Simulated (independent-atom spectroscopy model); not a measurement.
Calculated by the mixture rule from the Elam, Ravel and Sieber tables (narrow beam). Densities come from database cells, mostly DFT-relaxed, and some compounds are hypothetical. Photon energy 10 keV.

**Question.** Which material comes closest to a target of 200 for μ/ρ (cm²/g)?
A. Nd₄MgRh (6.632 g/cm³)
B. Na₂MgCl₄ (2.281 g/cm³)
C. Nb₂Bi₃Pb₂ClO₁₁ (7.757 g/cm³)
D. Ho₈In₃Co (8.98 g/cm³)
E. Ho₂CuTe₂S₂O₁₄ (5.405 g/cm³)

**Answer.** A. The values are Na₂MgCl₄ 44.07; Nb₂Bi₃Pb₂ClO₁₁ 109.4; Ho₂CuTe₂S₂O₁₄ 166.5; Nd₄MgRh 204.5; Ho₈In₃Co 263.4.
